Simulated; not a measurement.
SiO₂:
```cif
data_O8Si4
_chemical_formula_sum 'Si4 O8'
_space_group_name_H-M_alt 'P41212'
_space_group_IT_number 92
_space_group_name_Hall 'P 4abw 2nw'
_cell_length_a 5.02806
_cell_length_b 5.02806
_cell_length_c 7.00967
_cell_angle_alpha 90.000
_cell_angle_beta 90.000
_cell_angle_gamma 90.000
loop_
_atom_site_label
_atom_site_type_symbol
_atom_site_symmetry_multiplicity
_atom_site_Wyckoff_symbol
_atom_site_fract_x
_atom_site_fract_y
_atom_site_fract_z
_atom_site_occupancy
Si1 Si 4 a 0.29808 0.29808 0.00000 1
O1 O 8 b 0.23958 0.10196 0.17836 1
```

Relaxed at zero pressure with PBEsol (plane waves, PAW).

**Question.** The volume is lowered by 6 % and shape and atoms relax at that volume. What pressure results, and how do the axes share the change?

**Answer.** 0.9 GPa; a -1.8 %, b -1.8 %, c -2.5 %; the energy rises by 2 meV/atom.

**Question.** The gap sampled on the k-mesh is 5.57 eV before. And after?

**Answer.** 5.64 eV.

**Question.** Give the new structure.

**Answer.** 
Space group P4₁2₁2 (No. 92); a = b = 4.9364 Å, c = 6.8361 Å, α = β = γ = 90.00°

| atom | site | symmetry | x | y | z |
|---|---|---|---|---|---|
| Si | 4a | ..2 | 0.3080 | 0.3080 | 0.0000 |
| O | 8b | 1 | 0.2355 | 0.1218 | 0.1880 |

The phase is kept; no other phase was compared at this pressure.

Space group P4_12_12. The PBEsol relaxation kept the symmetry of its start.

Potentials: the earlier of the program's two PAW sets. The files were generated under PBE; for other functionals the program regenerates the frozen cores, and for LDA and PBEsol the local potential too.
